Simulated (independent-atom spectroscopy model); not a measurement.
X-ray reflectivity of BN / C / SiO₂

Model calculation of the specular X-ray reflectivity by Parratt recursion with Névot-Croce roughness and Henke factors; no beam divergence or background; θ is the grazing angle of incidence, not 2θ. Photon energy 8047.8 eV; layers from the top.

```csv
layer,density (g/cm³),thickness (nm),roughness of its top (nm)
BN,1.94,40.1,0.57
C,2.09,5.02,0.34
SiO₂,2.2,substrate,0.13
```

```tsv
θ (°)	log₁₀ R
0.07	0.00
0.09	0.00
0.11	0.00
0.13	0.00
0.15	0.00
0.17	0.00
0.19	-0.01
0.21	-0.24
0.23	-0.65
0.25	-1.52
0.27	-1.45
0.29	-1.44
0.31	-1.76
0.33	-2.09
0.35	-2.07
0.37	-2.07
0.39	-2.23
0.41	-2.45
0.43	-2.56
0.45	-2.57
0.47	-2.62
0.49	-2.72
0.51	-2.84
0.53	-2.95
0.55	-3.03
0.57	-3.06
0.59	-3.07
0.61	-3.15
0.63	-3.30
0.65	-3.44
0.67	-3.42
0.69	-3.36
0.71	-3.41
0.73	-3.60
0.75	-3.80
0.77	-3.74
0.79	-3.62
0.81	-3.65
0.83	-3.86
0.85	-4.11
```

The reflectivity stays below one half from 0.23° on. Away from its ends the grid shows 3 minima deeper than 0.02 in log₁₀ R, and log₁₀ R is -4.1 at 0.85°.
